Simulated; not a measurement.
A short materials screen. A cold calorimeter or bolometer resolves small energies when its absorber holds little heat, and in an insulator that falls as (T/Θ)³.

The reference row is Si. A cube of 1 mm edge at 0.1 K; all rows have a gap at this level.

Levels of theory: Debye temperature: r²SCAN, elastic tensor, Hill average; volume per atom, density: r²SCAN, relaxed cell.

Runs started from generated or typed cells of the structure named: Si. Spin–orbit coupling is left out unless named.

```csv
crystal,Debye temperature (K),V (Å³/atom),density (g/cm³)
Na2S (anti-fluorite),376,23.00,1.88
"Si (diamond type), reference",659,20.17,2.31
MgF2 (rutile),622,10.85,3.18
NaF (rock salt),504,12.12,2.88
NaI (rock salt),169,33.71,3.69
```

The figures follow from the printed values by these rules: C per volume = 1944 J/(K·mol)(T/Θ)³/(0.6022 V) = 3228 (T/Θ)³/V; thermodynamic noise = √(k_B T² C_total); relative noise = noise/noise_ref.

Question: Work out C, noise and relative noise for Na2S.

Answer: 
1. C = 3228 × (0.1/376)³/23.00 = 2.640e-9 J/K per cm³
2. noise: 0.1 × √(1.3806×10⁻²³ × 2.640e-9 × 0.00100)/1.602×10⁻¹⁹ = 3.769 eV
3. relative noise: 3.769/1.734 = 2.2

Question: Rank all rows by relative noise, lowest first.

Answer: The same steps for every row:

| crystal | C (J/K per cm³) | noise (eV) | noise (relative) |
|---|---|---|---|
| Na2S (anti-fluorite) | 2.640e-9 | 3.769 | 2.2 |
| Si (diamond type), reference | 5.592e-10 | 1.734 | 1.00 |
| MgF2 (rutile) | 1.236e-9 | 2.579 | 1.49 |
| NaF (rock salt) | 2.080e-9 | 3.345 | 1.93 |
| NaI (rock salt) | 1.984e-8 | 10.33 | 6.0 |

In order of relative noise, lowest first: Si (1.00 ± 0.060), MgF2 (1.49 ± 0.090), NaF (1.93 ± 0.12), Na2S (2.2 ± 0.13), NaI (6.0 ± 0.36). The ± follows from allowances picked for this note (Debye temperature 4 %, volume per atom 1 %), carried to first order and added in quadrature, each row's own inputs moving alone; ≈ joins neighbours closer than their two ± added in quadrature. On this figure 0 of 4 candidates do clearly better than the reference.

Θ comes from averaged elastic constants. Free carriers, two-level defects, nuclear spins and metal films add heat capacity that the Debye law lacks. Where several phases of a formula are at hand, those over 0.1 eV/atom above the lowest were not drawn (by r²SCAN where it compared them, else by the largest value; a layered or molecular lowest phase counts only with a dispersion term); other phases could lie lower still. The rows are a sample and no shortlist: familiar crystals first, some related and some not, whatever their agreement with measurement; tables with many equal figures were not kept. Limits of the draw: gap over 1 eV but for Si, Ge and GaAs, no magnets; for moduli and speeds, an anisotropy index under 2.5, no layered crystals; no unfamiliar magnets, and cubic perovskites only if shown or known to be stable. As a rule kept out of such tables: 4f compounds, open-shell compounds run without a Hubbard term, cells found unstable in the tests at hand, cells close to a higher symmetry, and runs set to a pressure or over 12 % in volume from the crystal's fullest run.
